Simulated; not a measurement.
**Co: computed property card**

Co:
```cif
data_Co
_chemical_formula_sum 'Co1'
_space_group_name_H-M_alt 'P 1'
_space_group_IT_number 1
_cell_length_a 2.42324
_cell_length_b 2.42324
_cell_length_c 2.42324
_cell_angle_alpha 60.000
_cell_angle_beta 60.000
_cell_angle_gamma 60.000
loop_
_space_group_symop_operation_xyz
  'x, y, z'
loop_
_atom_site_label
_atom_site_type_symbol
_atom_site_fract_x
_atom_site_fract_y
_atom_site_fract_z
_atom_site_occupancy
Co1 Co 0.00000 0.00000 0.00000 1
```
The run is spin-polarised; directions of the spins, atom by atom: ↑.

Space group Fm-3m (No. 225), fcc (Cu type); conventional cell a = 3.427 Å, b = 3.427 Å, c = 3.427 Å, α = 90.00°, β = 90.00°, γ = 90.00°.

Method: LDA (plane waves, PAW). Structure relaxed to zero pressure with the same functional. Other levels are named where they apply.

### Cell and energy

```json
{
 "volume_per_atom": "10.06 Å³",
 "density": "9.73 g/cm³"
}
```

### Electronic structure

```json
{
 "electronic_character": "metallic (no gap)",
 "Density of states at the Fermi level": "1.2 states/eV per atom (mean over ±0.08 eV)"
}
```

### Magnetism

```json
{
  "magnetic_order": "ferromagnetic",
  "net_moment": "1.56 μB per atom"
}
```

This is a known high-temperature phase of the composition, computed here at zero pressure and temperature. The LDA relaxation kept the symmetry of its start; its stability against distortions is not shown here. The final state is ferromagnetic, chosen from 3 collinear starts compared on coarse meshes (ties went to the first, and starts can fall back to one state), not a proven ground state.

Potentials: the later of the program's two PAW sets.
